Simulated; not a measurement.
Consider the following.

DyI3:
```
CELL_PARAMETERS angstrom
     11.07606     0.00000     0.00000
     -5.53803     9.59215     0.00000
      0.00000     0.00000     4.00739
ATOMIC_POSITIONS crystal
  Dy 0.33333 0.66667 0.75000
  Dy 0.66667 0.33333 0.25000
  I  0.21294 0.42588 0.25000
  I  0.78706 0.57412 0.75000
  I  0.78706 0.21294 0.75000
  I  0.21294 0.78706 0.25000
  I  0.57412 0.78706 0.25000
  I  0.42588 0.21294 0.75000
```
The run started spin-polarised and ended ferromagnetic.

This is the r²SCAN-relaxed structure.

Q: All from plane-wave PAW r²SCAN, unless another level is named. Give the smallest direct gap on the standard path.

A: 0.65 eV.

Q: And the band gap?

A: 0.62 eV (indirect).

Q: Give the valence-band maximum.

A: at Γ.

Space group P6_3/mmc. The workflow started from a Materials Project entry (that database holds measured and hypothetical structures alike); the Crystallography Open Database copy checked does not list it. Whether it is the stable phase at ambient conditions was not checked. Symmetry was held in the r²SCAN relaxation; whether a distortion lowers the energy is not shown. Spin order of the final state: ferromagnetic, chosen from 2 collinear starts compared on coarse meshes (ties went to the first, and starts can fall back to one state), not a proven ground state. Caveat: open 4f shells can settle in a state that is not the lowest. Other orbital occupations within this spin state were not tried. No Hubbard U is applied. A crystal of weakly bound chains computed without a dispersion correction: the cell and the soft elastic constants depend strongly on that. Spin–orbit coupling is left out wherever it is not named.

Potentials: the later of the program's two PAW sets.
